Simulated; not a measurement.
RbCl:
```cif
data_Cl4Rb4
_chemical_formula_sum 'Rb4 Cl4'
_space_group_name_H-M_alt 'Fm-3m'
_space_group_IT_number 225
_space_group_name_Hall '-F 4 2 3'
_cell_length_a 6.54286
_cell_length_b 6.54286
_cell_length_c 6.54286
_cell_angle_alpha 90.000
_cell_angle_beta 90.000
_cell_angle_gamma 90.000
loop_
_atom_site_label
_atom_site_type_symbol
_atom_site_symmetry_multiplicity
_atom_site_Wyckoff_symbol
_atom_site_fract_x
_atom_site_fract_y
_atom_site_fract_z
_atom_site_occupancy
Rb1 Rb 4 a 0.00000 0.00000 0.00000 1
Cl1 Cl 4 b 0.50000 0.50000 0.50000 1
```
(The calculation used a cell of 2 atoms; values per cell refer to that cell.)

This is the PBEsol-relaxed structure.

**Question.** All from the unnamed program at the PBEsol level (PAW), unless another level is named. Give the Born charges (a third of the trace).

**Answer.** Rb +1.17, Cl -1.17 e.

**Question.** Predict the electronic dielectric constant ε∞ (DFPT).

**Answer.** 2.39.

Symmetry was held in the PBEsol relaxation. Spin–orbit coupling is left out wherever it is not named.

Potentials: the later of the program's two PAW sets.
